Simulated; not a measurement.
ZrO2:
```xyz
12
Lattice="5.2566 0.0000 0.0000 0.0000 5.0500 0.0000 0.0000 0.0000 5.0703" Properties=species:S:1:pos:R:3 pbc="T T T"
Zr     0.1648     1.3495     1.2540
Zr     5.0918     3.7006     3.7891
Zr     2.7931     3.7006     1.2540
Zr     2.4635     1.3495     3.7891
O      1.9300     0.3537     0.5510
O      3.3266     4.6963     3.0862
O      4.5583     4.6963     0.5510
O      0.6983     0.3537     3.0862
O      1.2198     2.7179     0.0000
O      4.0368     2.3322     2.5352
O      3.8481     2.3322     0.0000
O      1.4085     2.7179     2.5352
```

Relaxed with PBEsol. Independent-particle spectrum: no excitons, no local fields, no scissors shift; 0.1 eV broadening; ε₁ of the summed bands alone.

Problem. Tabulate the dielectric function from PBEsol in a plane-wave PAW code.

Solution. 

| E (eV) | ε₁ xx | ε₂ xx | ε₁ yy | ε₂ yy | ε₁ zz | ε₂ zz |
|---|---|---|---|---|---|---|
| 0.0 | 5.35 | 0.00 | 5.70 | 0.00 | 5.36 | 0.00 |
| 0.4 | 5.36 | 0.00 | 5.72 | 0.00 | 5.37 | 0.00 |
| 0.8 | 5.40 | 0.00 | 5.76 | 0.00 | 5.41 | 0.00 |
| 1.2 | 5.46 | 0.00 | 5.84 | 0.00 | 5.48 | 0.00 |
| 1.6 | 5.56 | 0.00 | 5.95 | 0.00 | 5.58 | 0.00 |
| 2.0 | 5.70 | 0.00 | 6.11 | 0.00 | 5.71 | 0.00 |
| 2.4 | 5.88 | 0.00 | 6.33 | 0.00 | 5.89 | 0.00 |
| 2.8 | 6.12 | 0.00 | 6.62 | 0.00 | 6.13 | 0.00 |
| 3.2 | 6.47 | 0.00 | 7.04 | 0.00 | 6.47 | 0.00 |
| 3.6 | 6.97 | 0.00 | 7.66 | 0.00 | 6.96 | 0.00 |
| 4.0 | 7.85 | 0.01 | 8.86 | 0.02 | 7.79 | 0.01 |
| 4.4 | 9.83 | 0.88 | 10.18 | 1.45 | 9.68 | 0.75 |
| 4.8 | 10.20 | 4.75 | 12.39 | 5.15 | 9.41 | 3.69 |
| 5.2 | 7.91 | 4.28 | 7.71 | 6.05 | 8.50 | 4.03 |
| 5.6 | 8.11 | 5.22 | 9.24 | 6.22 | 9.25 | 5.26 |
| 6.0 | 6.21 | 6.91 | 7.01 | 7.79 | 6.88 | 7.67 |
| 6.4 | 6.50 | 5.90 | 6.44 | 8.21 | 6.46 | 6.62 |
| 6.8 | 4.76 | 6.73 | 4.56 | 8.91 | 5.97 | 8.27 |
| 7.2 | 4.59 | 6.33 | 2.42 | 7.94 | 4.02 | 6.77 |
| 7.6 | 4.73 | 6.43 | 2.18 | 6.69 | 2.97 | 6.77 |
| 8.0 | 5.27 | 7.98 | 3.20 | 7.74 | 3.79 | 7.43 |
| 8.4 | 2.54 | 10.88 | 0.87 | 7.69 | 3.18 | 7.50 |
| 8.8 | 0.33 | 8.27 | 1.37 | 7.38 | 2.45 | 9.39 |
| 9.2 | -0.56 | 7.81 | -0.26 | 7.78 | -0.15 | 9.09 |
| 9.6 | -1.79 | 7.16 | -1.56 | 7.07 | -2.53 | 8.20 |
| 10.0 | -2.77 | 5.68 | -2.62 | 5.32 | -2.79 | 5.62 |
| 10.4 | -2.35 | 4.40 | -2.27 | 4.49 | -3.20 | 5.26 |
| 10.8 | -2.38 | 3.62 | -2.37 | 3.48 | -3.33 | 3.36 |
| 11.2 | -2.14 | 2.80 | -2.35 | 2.93 | -2.70 | 2.52 |
| 11.6 | -1.95 | 2.14 | -1.93 | 2.31 | -2.10 | 1.82 |
| 12.0 | -1.62 | 1.68 | -1.88 | 1.88 | -1.73 | 1.50 |

Problem. From ε at 5.4 eV (xx: 7.92 + 4.58i), find n, k, the normal reflectivity and the absorption coefficient.

Solution. n = 2.92, k = 0.784, R = 27 %, α = 2kE/ħc = 430000 cm⁻¹.

With all bands, ε∞ without local fields is 5.58 (xx), 5.93 (yy), 5.60 (zz). DFPT, with local fields, gives 5.42 (xx), 5.73 (yy), 5.43 (zz).

Space group Pca2_1. The cell was relaxed with PBEsol under the symmetry of its start. The run is not spin-polarised. Scalar-relativistic: spin–orbit coupling is off unless named, which matters more the heavier the elements.

Potentials: the later of the program's two PAW sets.
